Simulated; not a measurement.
MgBr₂:
Space group P-3m1 (No. 164); a = b = 3.8832 Å, c = 7.2698 Å, α = β = 90.00°, γ = 120.00°

| atom | site | symmetry | x | y | z |
|---|---|---|---|---|---|
| Mg | 1a | -3m. | 0.0000 | 0.0000 | 0.0000 |
| Br | 2d | 3m. | 0.3333 | 0.6667 | 0.2073 |

Relaxed with PBE.

Question: Which orbitals make up the states near the band edges at the PBE level (PAW)?

Answer: Top 1 eV of the valence band: Br 4p 99 %. Bottom 1 eV of the conduction band: Mg 3s 58 %, Br 4p 18 %, Br 4s 14 %, outside the projected shells 9 %. Projections are on Löwdin-orthogonalised atomic valence shells; empty p or d shells of many metals are not among them.

Question: Tabulate the density of states.

Answer: States/eV per cell of 3 atoms, in 0.25 eV bins, energy from the valence-band maximum.

| E (eV) | total | Br 4p | Mg 3s | Br 4s |
|---|---|---|---|---|
| -7.85 | 0.00 | 0.00 | 0.00 | 0.00 |
| -7.60 | 0.00 | 0.00 | 0.00 | 0.00 |
| -7.35 | 0.00 | 0.00 | 0.00 | 0.00 |
| -7.10 | 0.00 | 0.00 | 0.00 | 0.00 |
| -6.85 | 0.00 | 0.00 | 0.00 | 0.00 |
| -6.60 | 0.00 | 0.00 | 0.00 | 0.00 |
| -6.35 | 0.00 | 0.00 | 0.00 | 0.00 |
| -6.10 | 0.00 | 0.00 | 0.00 | 0.00 |
| -5.85 | 0.00 | 0.00 | 0.00 | 0.00 |
| -5.60 | 0.00 | 0.00 | 0.00 | 0.00 |
| -5.35 | 0.00 | 0.00 | 0.00 | 0.00 |
| -5.10 | 0.00 | 0.00 | 0.00 | 0.00 |
| -4.85 | 0.00 | 0.00 | 0.00 | 0.00 |
| -4.60 | 0.00 | 0.00 | 0.00 | 0.00 |
| -4.35 | 0.00 | 0.00 | 0.00 | 0.00 |
| -4.10 | 0.00 | 0.00 | 0.00 | 0.00 |
| -3.85 | 0.00 | 0.00 | 0.00 | 0.00 |
| -3.60 | 0.00 | 0.00 | 0.00 | 0.00 |
| -3.35 | 0.00 | 0.00 | 0.00 | 0.00 |
| -3.10 | 1.61 | 1.24 | 0.33 | 0.02 |
| -2.85 | 3.51 | 2.67 | 0.71 | 0.09 |
| -2.60 | 3.97 | 3.28 | 0.45 | 0.19 |
| -2.35 | 3.30 | 3.20 | 0.00 | 0.01 |
| -2.10 | 1.56 | 1.51 | 0.01 | 0.00 |
| -1.85 | 1.46 | 1.40 | 0.01 | 0.00 |
| -1.60 | 2.08 | 2.00 | 0.02 | 0.00 |
| -1.35 | 3.72 | 3.61 | 0.02 | 0.00 |
| -1.10 | 5.05 | 4.91 | 0.02 | 0.01 |
| -0.85 | 3.20 | 3.13 | 0.01 | 0.00 |
| -0.60 | 6.03 | 5.95 | 0.01 | 0.01 |
| -0.35 | 9.54 | 9.45 | 0.01 | 0.01 |
| -0.10 | 2.99 | 2.96 | 0.00 | 0.00 |
| 0.15 | 0.00 | 0.00 | 0.00 | 0.00 |
| 0.40 | 0.00 | 0.00 | 0.00 | 0.00 |
| 0.65 | 0.00 | 0.00 | 0.00 | 0.00 |
| 0.90 | 0.00 | 0.00 | 0.00 | 0.00 |
| 1.15 | 0.00 | 0.00 | 0.00 | 0.00 |
| 1.40 | 0.00 | 0.00 | 0.00 | 0.00 |
| 1.65 | 0.00 | 0.00 | 0.00 | 0.00 |
| 1.90 | 0.00 | 0.00 | 0.00 | 0.00 |
| 2.15 | 0.00 | 0.00 | 0.00 | 0.00 |
| 2.40 | 0.00 | 0.00 | 0.00 | 0.00 |
| 2.65 | 0.00 | 0.00 | 0.00 | 0.00 |
| 2.90 | 0.00 | 0.00 | 0.00 | 0.00 |
| 3.15 | 0.00 | 0.00 | 0.00 | 0.00 |
| 3.40 | 0.00 | 0.00 | 0.00 | 0.00 |
| 3.65 | 0.00 | 0.00 | 0.00 | 0.00 |
| 3.90 | 0.00 | 0.00 | 0.00 | 0.00 |
| 4.15 | 0.00 | 0.00 | 0.00 | 0.00 |
| 4.40 | 0.00 | 0.00 | 0.00 | 0.00 |
| 4.65 | 0.04 | 0.01 | 0.02 | 0.01 |
| 4.90 | 0.11 | 0.02 | 0.06 | 0.02 |
| 5.15 | 0.19 | 0.03 | 0.11 | 0.03 |
| 5.40 | 0.47 | 0.09 | 0.27 | 0.04 |
| 5.65 | 1.45 | 0.27 | 0.80 | 0.07 |
| 5.90 | 2.14 | 0.43 | 1.16 | 0.11 |
| 6.15 | 2.83 | 0.59 | 1.53 | 0.10 |
| 6.40 | 1.11 | 0.20 | 0.52 | 0.02 |
| 6.65 | 0.89 | 0.02 | 0.04 | 0.00 |
| 6.90 | 2.12 | 0.04 | 0.06 | 0.01 |
| 7.15 | 1.97 | 0.04 | 0.07 | 0.01 |
| 7.40 | 1.27 | 0.03 | 0.04 | 0.00 |
| 7.65 | 2.31 | 0.06 | 0.05 | 0.00 |
| 7.90 | 3.72 | 0.09 | 0.07 | 0.01 |
| 8.15 | 2.67 | 0.06 | 0.04 | 0.00 |
| 8.40 | 1.79 | 0.03 | 0.01 | 0.00 |
| 8.65 | 2.79 | 0.03 | 0.02 | 0.00 |
| 8.90 | 3.21 | 0.05 | 0.05 | 0.00 |
| 9.15 | 3.03 | 0.04 | 0.03 | 0.00 |

The workflow started from an entry of the Crystallography Open Database (COD). Whether it is the stable phase at ambient conditions was not checked. Symmetry was held in the PBE relaxation; its stability against distortions is not shown here. The volume lies over 15 % above that of the usual cell of this phase: another minimum, or an error of the functional. A crystal of weakly bound layers computed without a dispersion correction: the cell and the soft elastic constants depend strongly on that. Spin–orbit coupling is left out wherever it is not named.

Potentials: the later of the program's two PAW sets.
